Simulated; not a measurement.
An input:

Input:
```yaml
crystal:
  lattice:
    - [3.2524393134, 0.0, 0.0]
    - [0.0, 3.2524393134, 0.0]
    - [0.0, 0.0, 4.9615285828]
  atoms:
    - { symbol: Zr, position: [0.0, 0.5, 0.5] }
    - { symbol: Zr, position: [0.5, 0.0, 0.0] }
    - { symbol: H, position: [0.5, 0.5, 0.25] }
    - { symbol: H, position: [0.5, 0.5, 0.75] }
kpoints:
  mp_grid: { grid: [13, 13, 8] }
hamiltonian:
  xc: r2scan
  pseudopotentials: { kind: paw }
scf:
  occupations: { method: gaussian, width: 0.05 }
relax:
  f_tol: 0.01
  max_steps: 60
  cell: { stress_tol: 0.015 }
output: { eigenvalues: true }
```

Question: How many symmetry operations and irreducible k-points will the run report?

Answer: 16 operations, 140 of 1352 k-points.

Question: With a cutoff of 500 eV, how many plane waves at Γ?

Answer: 1295.

It took roughly 40 core-seconds on shared server cores.

Space group P4_2/mmc. The first step of the workflow began from a Materials Project structure, measured or hypothetical; the Crystallography Open Database files this formula in space group No. 131, but the cells were not matched. Its standing as an ambient phase is unchecked. The r²SCAN relaxation kept the symmetry of its start; its stability against distortions is not shown here. The run is not spin-polarised.

Potentials: the later of the program's two PAW sets.

The program is a plane-wave DFT code.
